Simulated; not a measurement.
The relaxed structure here is a generated cell of AlN: the first start was made by placing the elements on the sites of a structure type, and the end was not matched to a known phase here, so it may be hypothetical. Known forms of AlN include space group No. 186, 216.

The end point of a relaxation of AlN. All values below come from PBEsol (plane waves to 420 eV, PAW, scalar-relativistic).

```cif
data_Al2N2
_chemical_formula_sum 'Al2 N2'
_space_group_name_H-M_alt 'P 1'
_space_group_IT_number 1
_cell_length_a 2.80131
_cell_length_b 2.80131
_cell_length_c 6.98345
_cell_angle_alpha 90.000
_cell_angle_beta 90.000
_cell_angle_gamma 120.000
loop_
_space_group_symop_operation_xyz
  'x, y, z'
loop_
_atom_site_label
_atom_site_type_symbol
_atom_site_fract_x
_atom_site_fract_y
_atom_site_fract_z
_atom_site_occupancy
Al1 Al 0.33333 0.66667 0.17317 1
N1 N 0.66667 0.33333 0.53898 1
N2 N 0.33333 0.66667 0.46102 1
Al2 Al 0.66667 0.33333 0.82683 1
```

### Question
Find the space group and the Wyckoff positions (tolerance 0.01 Å).

### Answer
Space group P-3m1 (No. 164); a = 2.801 Å, b = 2.801 Å, c = 6.983 Å, α = 90.00°, β = 90.00°, γ = 120.00°

| atom | site | symmetry | x | y | z |
|---|---|---|---|---|---|
| Al | 2d | 3m. | 0.3333 | 0.6667 | 0.1732 |
| N | 2d | 3m. | 0.3333 | 0.6667 | 0.4610 |

### Question
Give the shortest distances between elements (the closest pairs, up to four, under 3.6 Å).

### Answer
N–N 1.71 Å; Al–N 2.01 Å; Al–Al 2.80 Å.

| Item | Result |
|---|---|
| Volume per atom | 11.86 Å³ |
| Band gap | no gap (metallic) |
| Density of states at the Fermi level | about 0.31 states/eV/atom (0.05 eV Fermi–Dirac broadening, 19×19×7 k-mesh) |

The run was done without spin polarisation, so magnetic states were not tried.

The run could not lose the symmetry of its start, so the end can be a saddle point.

It was reached from a P6₃mc (No. 186) cell (wurtzite type) in which one Al and one N had swapped sites. It lies 2.45 eV/atom above the unswapped wurtzite cell.
